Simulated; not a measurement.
One crystal and one scan (scan of one atom of the cell) at two levels, PBE (plane waves to 420 eV, PAW, scalar-relativistic) and r2SCAN (plane waves to 500 eV, PAW, scalar-relativistic), each from its own relaxed cell and on its own mesh. The cell shown is that of PBE.

YN (rock salt)

```
CELL_PARAMETERS angstrom
      0.00000     4.90605     4.90605
      2.45302     0.00000     2.45302
      2.45302     2.45302     0.00000
ATOMIC_POSITIONS crystal
  N  0.00000 0.00000 0.00000
  N  0.50000 0.00000 0.00000
  Y  0.25000 0.50000 0.50000
  Y  0.75000 0.50000 0.50000
```

In this cell atom 1 (N, nearest neighbour Y at 2.453 Å; its periodic images, 3.5 Å or more away, move with it) is moved by s along Cartesian [111], unit vector (0.577, 0.577, 0.577); all other atoms and the cell stay fixed.

Energies are smeared free energies. The PAW data are the program's earlier set. YN is run without spin polarisation. YN was relaxed with its symmetry unable to fall. Percentages come from the unrounded values. Both scans cover s from -0.490 to 0.490 Å.

Results of PBE:

| Quantity | Result |
|---|---|
| Lattice constant a (Å) | 4.906 |
| Band gap of the relaxed cell, no spin-orbit coupling (eV) | 0.21 |
| Energy at s = 0.490 Å (meV/cell) | 588 |
| Force along the line at s = -0.490 Å (eV/Å) | 2.444 |
| Force constant k = d²E/ds² at s = 0 (finite differences) (eV/Å²) | 4.56 |
| Symmetry of the curve | even: the same for both signs |
| Shape of the curve | a single well with its minimum at or next to zero displacement |

Problem. Estimate the r2SCAN values.

Solution. 
```json
[
 {"quantity": "Lattice constant a (Å)", "r2SCAN": "4.896", "PBE − r2SCAN": "+0.010 (+0.2 %)"},
 {"quantity": "Band gap of the relaxed cell, no spin-orbit coupling (eV)", "r2SCAN": "0.58", "PBE − r2SCAN": "-0.37 (-64 %)"},
 {"quantity": "Energy at s = 0.490 Å (meV/cell)", "r2SCAN": "642", "PBE − r2SCAN": "-54 (-8.5 %)"},
 {"quantity": "Force along the line at s = -0.490 Å (eV/Å)", "r2SCAN": "2.647", "PBE − r2SCAN": "-0.203 (-7.7 %)"},
 {"quantity": "Force constant k = d²E/ds² at s = 0 (finite differences) (eV/Å²)", "r2SCAN": "5.10", "PBE − r2SCAN": "-0.54 (-11 %)"}
]
```

PBE gives the higher value for: lattice constant a. PBE gives the lower value for: band gap of the relaxed cell, no spin-orbit coupling; energy at s = 0.490 Å; force along the line at s = -0.490 Å; force constant k = d²E/ds² at s = 0. Both give the same symmetry of the curve: even: the same for both signs.

(A displaced cell: forces are minus the slopes of the energy, force constants its curvatures, and phonons follow from these.)
